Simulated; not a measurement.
# Energy ranking of Na2TiTe3 structures

Method: DFT PBE, scalar-relativistic, plane waves, PAW. All cells share a 420 eV cutoff and Γ-centred k meshes spaced at most about 0.3 Å⁻¹ (about 0.25 or finer for metals, 2π included). No spin polarisation.

Energies over the elements count from the elements' standard structures at the same level, with no fitted energy shifts.

These are static total energies at zero pressure. Larger cells and other orderings weren't all tried, so the list isn't exhaustive. The k mesh leaves some 4 meV/atom of noise in the energy of each metallic cell. These runs have no spin–orbit coupling, which can matter for Te. Kohn–Sham gaps at this level usually fall short of measured ones. The missing spin–orbit coupling can work the other way here. The reference form of Te is held partly by dispersion forces, which this level lacks.

Invented guesses were relaxed alike, and ends that match in structure were merged. ΔE counts from the first row. Coordination counts Te atoms around Na and Ti (those within 1.25 times the shortest such distance or 1.15 times the sum of covalent radii; a slash parts the counts of unlike sites).

```json
{"#": "1", "reached from": "random cell", "type and space group": "Amm2 (No. 38)", "atoms": "6", "Å³/atom": "37.7", "coordination": "Na 5, Ti 4", "ΔE (meV/atom)": "0", "gap on mesh (eV)": "0.90"}
{"#": "2", "reached from": "random cell", "type and space group": "Immm (No. 71)", "atoms": "6", "Å³/atom": "28.1", "coordination": "Na 6, Ti 6", "ΔE (meV/atom)": "16", "gap on mesh (eV)": "0.00"}
{"#": "3", "reached from": "Er2MnGa3 type (Cm)", "type and space group": "Cm (No. 8)", "atoms": "6", "Å³/atom": "36.2", "coordination": "Na 5/6, Ti 4", "ΔE (meV/atom)": "18", "gap on mesh (eV)": "0.92"}
{"#": "4", "reached from": "random cell", "type and space group": "Cm (No. 8)", "atoms": "6", "Å³/atom": "32.8", "coordination": "Na 4/6, Ti 5", "ΔE (meV/atom)": "51", "gap on mesh (eV)": "0.31"}
```

The lowest: Space group Amm2 (No. 38), orthorhombic, a = 4.439 Å, b = 12.285 Å, c = 8.300 Å. Na is surrounded by 5 Te at 3.19–3.39 Å; Ti is surrounded by 4 Te at 2.57–2.71 Å; around Te on a site of symmetry m lie 1 Ti at 2.57 Å and 4 Na at 3.19–3.21 Å; Te on a site of symmetry mm2 is surrounded by 2 Ti at 2.71 Å and 2 Na at 3.39 Å. Its energy over the elements is −0.735 eV/atom. Whether it is stable depends on the other phases of the system, which aren't compared here. An observed structure of this formula, if there is one, may be missing.

```yaml
crystal:
  lattice:
    - [4.43949, 0.00000, 0.00000]
    - [0.00000, 6.14261, 4.14994]
    - [0.00000, -6.14261, 4.14994]
  atoms:
    - { symbol: Na, position: [0.50000, 0.14798, 0.67250] }
    - { symbol: Na, position: [0.50000, 0.67250, 0.14798] }
    - { symbol: Ti, position: [0.00000, 0.47029, 0.47029] }
    - { symbol: Te, position: [0.00000, 0.82015, 0.47994] }
    - { symbol: Te, position: [0.50000, 0.28225, 0.28225] }
    - { symbol: Te, position: [0.00000, 0.47994, 0.82015] }
```

The second: Space group Immm (No. 71), orthorhombic, a = 3.972 Å, b = 5.985 Å, c = 14.179 Å. Na has 6 Te at 3.04–3.30 Å; Ti has 4 Te at 2.79 Å and 2 Te at 2.99 Å; Te on a site of symmetry mm2 has 2 Ti at 2.79 Å, 2 Na at 3.04 Å and 2 Na at 3.30 Å; Te on a site of symmetry mmm is surrounded by 2 Ti at 2.99 Å and 4 Na at 3.19 Å. Counting Te atoms around Na and Ti, the first has Na 5, Ti 4 and the second has Na 6, Ti 6. Cells relaxed within their symmetry can be saddle points.

```cif
data_structure
_symmetry_space_group_name_H-M 'Immm'
_symmetry_Int_Tables_number 71
_cell_length_a 3.9719
_cell_length_b 5.9852
_cell_length_c 14.1790
_cell_angle_alpha 90.000
_cell_angle_beta 90.000
_cell_angle_gamma 90.000
_cell_volume 337.08
loop_
_atom_site_label
_atom_site_type_symbol
_atom_site_symmetry_multiplicity
_atom_site_Wyckoff_symbol
_atom_site_fract_x
_atom_site_fract_y
_atom_site_fract_z
_atom_site_occupancy
Na1 Na 4 j 0.50000 0.00000 0.82425 1
Ti1 Ti 2 d 0.00000 0.50000 0.00000 1
Te1 Te 4 i 0.00000 0.00000 0.63813 1
Te2 Te 2 a 0.00000 0.00000 0.00000 1
```

Some candidate types were left out of the draw beforehand, so a known form may be missing.
